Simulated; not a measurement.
Total density of states per atom from plane-wave PAW PBEsol, in 0.25 eV bins, energy from the Fermi level:

```csv
E (eV),states/eV/atom
-7.85,0.00
-7.60,0.00
-7.35,0.05
-7.10,0.48
-6.85,0.65
-6.60,0.60
-6.35,0.57
-6.10,0.55
-5.85,0.57
-5.60,0.74
-5.35,0.65
-5.10,0.81
-4.85,0.85
-4.60,0.80
-4.35,0.59
-4.10,0.51
-3.85,0.47
-3.60,0.65
-3.35,0.82
-3.10,1.00
-2.85,0.77
-2.60,0.63
-2.35,0.68
-2.10,0.89
-1.85,0.94
-1.60,0.70
-1.35,0.43
-1.10,0.36
-0.85,0.45
-0.60,0.51
-0.35,0.53
-0.10,0.50
0.15,0.58
0.40,0.67
0.65,0.86
0.90,0.81
1.15,0.83
1.40,0.85
1.65,0.88
1.90,0.86
2.15,0.93
2.40,0.80
2.65,0.54
2.90,0.47
3.15,0.60
3.40,0.44
3.65,0.34
3.90,0.21
4.15,0.35
4.40,0.64
4.65,0.72
```

### Question
Which of these materials gives this?
A. SiC, 6H polytype
B. SiO2, Pbcn (Si on 4c, O on 8d)
C. AlCr2C, P6_3/mmc (Al on 2d, Cr on 4f, C on 2a)
D. Mo2C, Pbcn (Mo on 8d, C on 4c)

### Answer
D, Mo2C, Pbcn (Mo on 8d, C on 4c). Within 0.5 eV of the Fermi level: Mo 4d 91 %, C 2p 6 %. Projections are on Löwdin-orthogonalised atomic valence shells; empty p or d shells of many metals are not among them.

The first step of the workflow began from a Materials Project structure, measured or hypothetical; the Crystallography Open Database files this formula in space group No. 60, but the cells were not matched. Its standing as an ambient phase is unchecked. The cell was relaxed with PBEsol under the symmetry of its start; of distortions, only those at the zone centre were tested. No spin polarisation was allowed. Scalar-relativistic: spin–orbit coupling is off unless named, which matters more the heavier the elements.

Potentials: the earlier of the program's two PAW sets. The files were generated under PBE; for other functionals the program regenerates the frozen cores, and for LDA and PBEsol the local potential too.
